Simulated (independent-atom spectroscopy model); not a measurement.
Ion backscattering of NbN

Material: NbN, density 8.47 g/cm³ (nominal value). Calculated for a thin film: kinematic factor at the mean atomic weight, Rutherford cross section in the laboratory frame with L'Ecuyer screening, area = atoms × cross section. Energy loss, isotope splitting and nuclear resonances are left out, resolution is ideal, and atoms about as light as the ion give no peak.

Conditions: 3 MeV ⁷Li ions, scattering angle 160°.

```tsv
energy (keV)	assignment	relative intensity	kinematic factor	cross section (b/sr)
353	N	1.7	0.1175	0.0390
2237	Nb	100.0	0.7456	2.27
```

Task: How do the shares of the listed intensity compare with the atomic fractions?

Result: Nb: 98.3 % of the intensity, 50.0 % of the atoms; N: 1.7 % of the intensity, 50.0 % of the atoms. The Rutherford cross section grows roughly as Z².
